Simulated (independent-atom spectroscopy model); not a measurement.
EuAg₄Sb₂: ion backscattering

Material: EuAg₄Sb₂, density 8.635 g/cm³ (from a cell in the Crystallography Open Database). Calculated for a thin film: kinematic factor at the mean atomic weight, Rutherford cross section in the laboratory frame with L'Ecuyer screening, area = atoms × cross section. Energy loss, isotope splitting and nuclear resonances are left out, resolution is ideal, and atoms about as light as the ion give no peak.

Input settings:

```yaml
task: "rbs"
elements: ["Eu", "Ag", "Sb"]
counts: [1, 4, 2]
density: 8.635   # g/cm^3
ion: "He"
ion_energy: 2.0   # MeV
scattering_angle: 120   # deg
```

Conditions: 2 MeV ⁴He ions, scattering angle 120°.

| energy (keV) | assignment | relative intensity | kinematic factor | cross section (b/sr) |
| --- | --- | --- | --- | --- |
| 1789 | Ag | 100.0 | 0.8946 | 5.04 |
| 1812 | Sb | 58.8 | 0.9061 | 5.93 |
| 1848 | Eu | 44.8 | 0.9240 | 9.02 |
